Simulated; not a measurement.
Level of theory: DFT PBE, scalar-relativistic, plane waves, PAW. Cutoff 420 eV, Γ-centred meshes of about 0.25 Å⁻¹ or finer for metals and 0.3 Å⁻¹ for insulators (2π included), Gaussian smearing. Collinear spin where magnetic atoms keep a moment.

A search for Cr4GeS2 relaxed 20 candidates briefly (structure types from databases with the species swapped and random cells on Wyckoff sites, of up to 7 atoms) and refined the best few, then tested the leader with random kicks and opposed magnetic orders.

Energies over the elements count from the elements' standard structures at the same level, with no fitted energy shifts.

Question: What is the best cell found for Cr4GeS2?

Answer: Space group Amm2 (No. 38), orthorhombic, a = 3.030 Å, b = 3.707 Å, c = 18.143 Å. Cr on its first site has 2 S at 2.39 Å, 6 Cr at 2.40–2.50 Å, 2 S at 2.76 Å, 2 Cr at 3.03 Å and 1 Cr at 3.21 Å; Cr on its second site has 2 S at 2.52 Å, 4 Ge at 2.71 Å, 2 Cr at 3.03 Å and 1 Cr at 3.21 Å; around Cr on its third site lie 4 S at 2.28–2.39 Å, 4 Cr at 2.40 Å and 2 Cr at 2.57 Å; around Ge lie 5 Cr at 2.60–2.71 Å; around S on its first site lie 6 Cr at 2.39 Å, 2 Cr at 2.76 Å and 2 S at 3.03 Å; 2 more sites not described. It came from a random cell (P4/mmm), after a change of magnetic order and a further fall when its atoms were moved at random. Its energy over the elements is +0.02 eV/atom, and it has no gap on the mesh, with ferromagnetic moments up to 3.0 μB. Its phonons weren't computed.

```
Cr Ge S
1.0
     3.03001    0.00000    0.00000
     0.00000    1.85343    9.07151
     0.00000   -1.85343    9.07151
Cr Ge S
4 1 2
Cartesian
  1.5150 0.0000 8.3557
  1.5150 0.0000 11.5690
  0.0000 0.0000 17.2277
  0.0000 0.0000 6.3724
  0.0000 0.0000 3.7722
  1.5150 0.0000 15.3849
  1.5150 0.0000 0.7882
```

It is the lowest that this search found, not a proven ground state; larger cells weren't tried, and a mixture of other phases may lie lower. No Hubbard U is applied to the 3d shell of Cr. The reference form of S is held partly by dispersion forces, which this level lacks. The runs of the search kept here took about 160 CPU minutes on AMD EPYC 9R45 96-Core Processor (Zen 5), a shared host. Some candidate types were left out of the draw beforehand, so a known form may be missing.
